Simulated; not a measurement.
A short materials screen. Surface loss at microwave frequencies, Drude damping in the near infrared and electronic heat conduction all follow from the resistivity and the plasma energy of a metal.

The reference row is fcc Ag. Frequency 100 GHz, photon energy 1.0 eV, T = 300 K, Lorenz number 2.44×10⁻⁸ WΩ/K². All rows are cubic metals, run without spin polarisation.

Levels of theory: resistivity, plasma energy, N(E_F): PBEsol, Boltzmann equation with harmonic phonons, 300 K, mean over directions.

Not checked to be the ambient phase: SrPd2 (Fd-3m, cF24); TiPd3 (Cu3Au type); PdCu (CsCl type); LuPd (CsCl type); LuPd3 (Cu3Au type). Spin–orbit coupling is left out unless named.

Working rules: R_s = √(πfμ₀ρ) = 6.283 mΩ × √(f ρ); ħγ = ħε₀ω_p²ρ = 0.1345 meV × (ħω_p)² ρ; quality = ω/γ; κ_e = L₀T/ρ = 732/ρ.

```
crystal              ρ (μΩ·cm)  ħω_p (eV)  N(E_F) (states/eV/atom)  surface resistance (mΩ)  damping ħγ (meV)  Drude quality  electronic κ (W/(m·K))
-------------------  ---------  ---------  -----------------------  -----------------------  ----------------  -------------  ----------------------
SrPd2 (Fd-3m, cF24)         24        3.1                     0.50                      310              31.0             32                      31
TiPd3 (Cu3Au type)          12        2.6                     0.29                      220              10.9             92                      61
fcc Ag, reference          1.6        9.2                     0.26                       79              18.2             55                     460
PdCu (CsCl type)           4.6        6.0                     0.85                      130              22.3             45                     160
LuPd (CsCl type)           8.3        6.9                     0.54                      180              77.0             13                      88
LuPd3 (Cu3Au type)          11        4.8                     0.64                      210              34.1             29                      67
```

Question: In one row the value of «damping ħγ (meV)» was worked out wrongly and carried along the row. Which row, and what follows once it is corrected?

Answer: The row of LuPd (CsCl type) shows 77.0. From its own inputs, ħγ = 0.1345 × 6.9² × 8.3 = 53.1 meV. Carried on: Drude quality: 1000/53.1 = 19. The other rows agree with the rules.

With the correction: By Drude quality (highest first): TiPd3 (Cu3Au type) (92 ± 17), fcc Ag (55 ± 10) ≈ PdCu (CsCl type) (45 ± 8.4), SrPd2 (Fd-3m, cF24) (32 ± 6.0) ≈ LuPd3 (Cu3Au type) (29 ± 5.5), LuPd (CsCl type) (19 ± 3.5). The ± follows from allowances picked for this note (resistivity 12 %, plasma energy 4 %, 12 % for the model), carried to first order and added in quadrature; ≈ joins neighbours closer than their two ± added in quadrature. On this figure 1 of 5 candidates do clearly better than the reference.

Only phonon scattering is included, so films lose more. Interband absorption, often the larger optical loss, is outside the Drude quality. Resistivities move by up to 12 % from half the mesh. The rows are a sample of cubic metals; oxides, V to Ni (no spin in these runs) and Tl, Pb, Bi were not drawn. Limits of the draw: cubic metals without O, V to Ni, Tl, Pb or Bi. As a rule kept out of such tables: compounds with a partly filled 4f shell (that of Lu is full), open-shell compounds run without a Hubbard term, cells found unstable in the tests at hand, cells close to a higher symmetry, and runs set to a pressure or over 12 % in volume from the crystal's fullest run.
